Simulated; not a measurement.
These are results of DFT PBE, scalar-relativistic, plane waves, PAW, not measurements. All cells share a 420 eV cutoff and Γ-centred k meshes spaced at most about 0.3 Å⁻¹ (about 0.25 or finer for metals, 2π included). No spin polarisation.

These are static total energies at zero pressure.

Two forms of SiBN were relaxed alike.

1.

```
Si B N
1.0
     3.34476    0.00000    0.00000
     0.00000    3.34476    0.00000
     0.00000    0.00000    6.14252
Si B N
2 2 2
Direct
  0.00000 0.50000 0.12175
  0.50000 0.00000 0.87826
  0.00000 0.50000 0.45018
  0.50000 0.00000 0.54982
  0.00000 0.00000 0.00000
  0.50000 0.50000 0.00000
```

2.

```
Si B N
1.0
     3.39749    0.00000    0.00000
    -1.69874    2.94231    0.00000
     0.00000    0.00000    3.11167
Si B N
1 1 1
Direct
  0.00000 0.00000 0.50000
  0.66667 0.33333 0.50000
  0.33333 0.66667 0.00000
```

Question: Which would you expect to be lower, and how large is the difference?

Answer: Cell 1 is lower, by 1.13 eV/atom. Cell 1 has space group P4/nmm (No. 129), 11.5 Å³/atom and no gap on its mesh; cell 2 has space group P-6m2 (No. 187), 10.4 Å³/atom and no gap. The shortest distance is 1.83 Å (Si–N) in cell 1 and 1.96 Å (Si–B) in cell 2. Even the lower one lies +0.59 eV/atom against the reference forms of the elements (uncorrected), so neither is stable at this level. In cell 1, Si is surrounded by 4 N at 1.83 Å and 1 B at 2.02 Å; B has 1 Si at 2.02 Å and 4 B at 2.44 Å; around N lie 4 Si at 1.83 Å and 4 N at 2.37 Å. In cell 2, Si has 3 B at 1.96 Å and 6 N at 2.50 Å; B is surrounded by 3 Si at 1.96 Å and 6 N at 2.50 Å; N is surrounded by 6 Si at 2.50 Å and 6 B at 2.50 Å. Both come from invented guesses. The lowest form computed isn't among them: it has space group P4/nmm (No. 129), 15.2 Å³/atom and lies 0.44 eV/atom below the best shown.

Cells relaxed within their symmetry can be saddle points. Some structure types and database cells were kept out of the candidates from the start, so a known form may be missing.
